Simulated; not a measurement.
CoGe₂ in space group P6/mmm (No. 191; Co on 1a, Ge on 2d) at seven volumes, PBE (plane waves, PAW), shape and atoms relaxed at each. One row is withheld.

```json
[
 {"V (Å³/atom)": "14.246", "P (GPa)": "10.54"},
 {"V (Å³/atom)": "14.715", "P (GPa)": "6.44"},
 {"V (Å³/atom)": "15.185", "P (GPa)": "?"},
 {"V (Å³/atom)": "15.654", "P (GPa)": "0.00"},
 {"V (Å³/atom)": "16.124", "P (GPa)": "-2.46"},
 {"V (Å³/atom)": "16.594", "P (GPa)": "-4.58"},
 {"V (Å³/atom)": "17.063", "P (GPa)": "-6.41"}
]
```

Task: Fit the shown pressures and predict the withheld one.

Result: P = (3/2)B₀(x^(7/2) − x^(5/2))[1 + (3/4)(B′ − 4)(x − 1)] with x = (V₀/V)^(2/3). Least squares on the six rows gives V₀ = 15.658 Å³/atom, B₀ = 90.2 GPa, B′ = 4.48. At V = 15.185, x = 1.0207 and P = 2.96 GPa. The run itself gave 2.93 GPa.

The cell is a constructed one: a structure type filled with these elements; neither database checked (COD, Materials Project) lists it. Its standing as an ambient phase is unchecked. Symmetry was held in the PBE relaxation; whether a distortion lowers the energy is not shown. The final state is ferromagnetic, chosen from 5 collinear starts compared on coarse meshes (ties went to the first, and starts can fall back to one state), not a proven ground state.

Potentials: the later of the program's two PAW sets.
